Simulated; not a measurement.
# How far is this Lu2Se3 from the hull?

Level of theory: DFT PBE, scalar-relativistic, plane waves, PAW. All cells share a 420 eV cutoff and Γ-centred k meshes spaced at most about 0.3 Å⁻¹ (about 0.25 or finer for metals, 2π included). No spin polarisation.

The zero of energy is the elements' standard structures at the same level; no fitted shifts are applied.

These are static total energies at zero pressure. The reference form of Se is held partly by dispersion forces, which this level lacks.

The competitors are the elements and 2 reference phases of this chemical system (from databases or known types: Lu2Se3, LuSe), relaxed at the same level; other known phases may be missing.

The candidate was reached from: random cell.

```
Lu Se
1.0
     5.24488    0.00000    0.00000
     0.00000    5.24488    0.00000
     0.00000    0.00000    5.24488
Lu Se
2 3
Direct
  0.00000 0.00000 0.00000
  0.50000 0.50000 0.50000
  0.50000 0.00000 0.00000
  0.00000 0.50000 0.00000
  0.00000 0.00000 0.50000
```

Question: Is it stable, and against what?

Answer: Not the lowest form: another structure of the same formula lies lower. Its formation energy is -0.884 eV/atom. The lowest competing phase at this composition is this:

```tsv
phase	space group	source	share of atoms	ΔE_f (eV/atom)
Lu2Se3	Fddd (No. 70)	Materials Project	1.0000	-1.810
```

The candidate lies 0.93 eV/atom above this phase. The candidate matches no cell in the subsets of the Crystallography Open Database and the Materials Project at hand. The margin is far too high for a likely synthesis.
